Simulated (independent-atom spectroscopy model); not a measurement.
## X-ray fluorescence of La₂CN₃Cl

Material: La₂CN₃Cl, density 4.779 g/cm³ (from a cell in the Crystallography Open Database). Simulated primary fluorescence of a thick homogeneous sample (Sherman equation, xraylib cascade cross sections); no secondary enhancement or detector response. Only a fixed set of main lines is modelled (Kα, Kβ; from Sc Lℓ, Lη, Lα, Lβ1-4,6,15, Lγ1-3; from Gd Mα and Mβ, which are rough), and Siegbahn partners within 80 eV are merged at their weighted mean. Lines under 1 keV or 0.3 % are left out.

Conditions: 22.163 keV photons, incidence 45°, take-off 45° from the surface.

```
energy (keV)  assignment  relative intensity  depth (μm)
       2.622    Cl Kα1,2                 2.1         1.4
       4.121       La Lℓ                 2.9         3.6
       4.529       La Lη                 1.5         4.6
       4.649    La Lα1,2               100.0         4.9
       5.042      La Lβ1                72.4         5.9
       5.062      La Lβ4                18.7         6.0
       5.143      La Lβ3                29.8         6.2
       5.212      La Lβ6                 1.2         6.4
       5.384   La Lβ2,15                23.1         6.9
       5.792      La Lγ1                 7.1         3.5
       6.069    La Lγ2,3                 5.4         2.9
```

The depth is the 1/e sampling depth of each line in this geometry.

Q: How do the shares of the listed intensity compare with the atomic fractions?

A: La: 99.2 % of the intensity, 28.6 % of the atoms; Cl: 0.8 % of the intensity, 14.3 % of the atoms. Excitation, fluorescence yield and absorption in the matrix differ from line to line. No peak is listed for C, N (not excited, outside the range or under the cut).
